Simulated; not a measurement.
LiMgBN2 in space group I-4m2 (No. 119; Li on 2d, Mg on 2c, B on 2b, N on 4e) at seven volumes, PBE in a plane-wave PAW code, shape and atoms relaxed at each. One row is withheld.

```tsv
V (Å³/atom)	P (GPa)	gap on the k-mesh (eV)
11.735	8.95	2.90
12.122	5.50	2.80
12.509	2.54	2.71
12.896	0.00	2.62
13.283	-2.20	2.54
13.670	-4.06	2.46
14.057	?	?
```

**Question.** Fit the shown pressures and predict the withheld one.

**Answer.** P = (3/2)B₀(x^(7/2) − x^(5/2))[1 + (3/4)(B′ − 4)(x − 1)] with x = (V₀/V)^(2/3). Least squares on the six rows gives V₀ = 12.895 Å³/atom, B₀ = 78.4 GPa, B′ = 4.04. At V = 14.057, x = 0.9441 and P = -5.68 GPa. The run itself gave -5.67 GPa.

**Question.** Do the same for the gap.

**Answer.** A parabola in y = ln(V/V₀) gives E_g = 2.62 + (-2.8)y + (1)y² eV; at y = 0.0863 that is 2.39 eV. The run gave 2.38 eV.

The first step of the workflow began from a Materials Project structure, measured or hypothetical; the Crystallography Open Database copy checked does not list it. With Li and Mg taken as one species the cell has the higher symmetry I4/mmm, so it may be an ordered model of a mixed-site phase. Its standing as an ambient phase is unchecked. The cell was relaxed with PBE under the symmetry of its start; its stability against distortions is not shown here.

Potentials: the later of the program's two PAW sets.
